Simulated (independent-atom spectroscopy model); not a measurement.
**Electron backscattering and penetration of Ba₅Sn₃**

Material: Ba₅Sn₃, density 5.074 g/cm³ (from a cell in the Crystallography Open Database). Monte Carlo simulation with 6000 electron tracks, free-atom Dirac elastic cross sections and the Joy-Luo stopping power; no straggling, secondaries or channelling.

Beam tilt 30° from the normal.

```
beam (keV)  backscatter coefficient  mean exit energy / beam energy  depth holding 99 % of tracks (nm)  median deposition depth (nm)  radius holding 90 % of exits (nm)
         3                     0.44                            0.73                                110                            29                                 54
         5                     0.44                            0.74                                230                            62                                120
        30                     0.47                            0.77                               3700                          1000                               2000
```

Run: 1.7 s of CPU time on 1 thread of Intel(R) Xeon(R) Processor @ 2.60GHz (shared host), peak memory 0.87 GiB.
